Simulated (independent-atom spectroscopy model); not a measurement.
Photoelectron survey of SnO₂

Material: SnO₂, density 6.95 g/cm³ (nominal value). Peak areas are calculated for a homogeneous solid (computed cross sections, dipole angular factors, TPP-2M paths, tabulated binding energies of the elements, no chemical shifts). The TPP-2M gap parameter is 3.6 eV. At this photon energy non-dipole terms are ignored and TPP-2M is extrapolated. Listed are full shells bound by more than 14 eV, with kinetic energy above 150 eV and area above 1 % of the strongest (a doublet is listed only if both partners pass the cuts on binding and kinetic energy, and then whole if its stronger partner passes 1 %); Auger lines and the 2s levels of N, O and F are left out, and shallow levels are bands in real solids.

Conditions: photon energy 9251.7 eV, 90° between source and analyser.

```
binding energy (eV)  assignment  relative intensity
               83.6       Sn 4p                 6.9
              137.1       Sn 4s                 4.6
              484.9    Sn 3d5/2                 4.7
              493.2    Sn 3d3/2                 3.4
              532.0        O 1s                 5.0
              714.6    Sn 3p3/2                23.2
              756.5    Sn 3p1/2                13.2
              884.7       Sn 3s                21.0
             3929.0    Sn 2p3/2               100.0
             4156.0    Sn 2p1/2                55.9
             4465.0       Sn 2s                65.5
```
